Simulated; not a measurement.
Ta2H2NO2:
```
CELL_PARAMETERS angstrom
      2.89459     0.00000     0.00000
     -1.44730     2.50679     0.00000
      0.00000     0.00000    42.00000
ATOMIC_POSITIONS crystal
  H  0.33333 0.66667 0.40816
  O  0.33333 0.66667 0.43136
  Ta 0.66667 0.33333 0.46590
  N  0.00000 0.00000 0.50000
  Ta 0.33333 0.66667 0.53410
  O  0.66667 0.33333 0.56864
  H  0.66667 0.33333 0.59184
```
Free-standing layer in the xy plane with vacuum along z and no interaction between images.

Relaxed with r²SCAN+D4. Special points in fractions of this cell's reciprocal vectors: Γ (0.000, 0.000, 0.000); M (0.500, 0.000, 0.000); K (0.333, 0.333, 0.000).

Task: List the band energies nearest the Fermi level at these points for r²SCAN+D4 (plane waves, PAW).

Result: In eV from the Fermi level; about four levels below and three above (degenerate sets whole), none deeper than 8.9 eV; … stands for higher levels left out; points with the same levels are listed once.

| k | below | above |
|---|---|---|
| Γ | -0.57 -0.36 -0.36 -0.16 | 0.01 1.07 1.07 |
| M | -6.40 -4.73 -4.40 -1.75 | … |
| K | -6.78 -6.78 -6.72 -0.34 | 0.27 0.27 0.80 |

Space group P-3m1 (M2XT2 MXene (fcc sites)-type). The layer was typed in or built on a layer type; whether it exists free-standing was not checked. The cell was relaxed with r²SCAN+D4 under the symmetry of its start; its stability against distortions is not shown here. The workflow began spin-polarised and lost its moments. Scalar-relativistic: spin–orbit coupling is off unless named, which matters more the heavier the elements.

Potentials: the later of the program's two PAW sets.
